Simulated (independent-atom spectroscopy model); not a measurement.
Calculated thin-foil intensities (RBEB ionisation, xraylib yields and rates) for an ideal detector. Only a fixed set of main lines is modelled (Kα, Kβ; from Sc Lℓ, Lη, Lα, Lβ1-4,6,15, Lγ1-3; from Gd Mα and Mβ, which are rough), and Siegbahn partners within 80 eV are merged at their weighted mean. Lines under 0.5 % are left out. Conditions: 200 keV beam, spectrum up to 20 keV.

Q: Which composition gives this spectrum?

```csv
energy (keV),relative intensity
0.525,100.0
0.556,4.2
0.568,1.2
0.637,31.6
0.648,9.8
0.720,1.9
0.884,2.7
0.907,0.96
1.012,47.8
1.035,18.6
1.037,2.4
1.068,0.91
1.107,2.5
1.188,49.0
1.219,20.7
1.291,2.7
5.895,50.1
6.490,6.7
8.631,44.8
9.572,6.1
9.876,41.2
10.980,5.9
```

In this model the signal per atom, relative to the largest, is 0.499 for the peak at 0.525, 1.00 for the peak at 5.895, 0.955 for the peak at 1.012, 0.978 for the peak at 1.188.

A. Mn₃Zn₂Ge₃O₄
B. Mn₂Zn₂GeO₄
C. MnZnGeO₄
D. Mn₂ZnGe₂O₄

A: C. Assignments: 0.525 O Kα1,2, 0.556 Mn Lℓ, 0.568 Mn Lη, 0.637 Mn Lα1,2, 0.648 Mn Lβ1, 0.720 Mn Lβ3,4, 0.884 Zn Lℓ, 0.907 Zn Lη, 1.012 Zn Lα1,2, 1.035 Zn Lβ1, 1.037 Ge Lℓ, 1.068 Ge Lη, 1.107 Zn Lβ3,4, 1.188 Ge Lα1,2, 1.219 Ge Lβ1, 1.291 Ge Lβ3,4, 5.895 Mn Kα1,2, 6.490 Mn Kβ1,3, 8.631 Zn Kα1,2, 9.572 Zn Kβ1,3, 9.876 Ge Kα1,2, 10.980 Ge Kβ1,3. Intensity over signal per atom gives O 100.0/0.499 ≈ 200, Mn 50.1/1.00 ≈ 50, Zn 47.8/0.955 ≈ 50, Ge 49.0/0.978 ≈ 50, in the ratio 4 : 1 : 1 : 1.
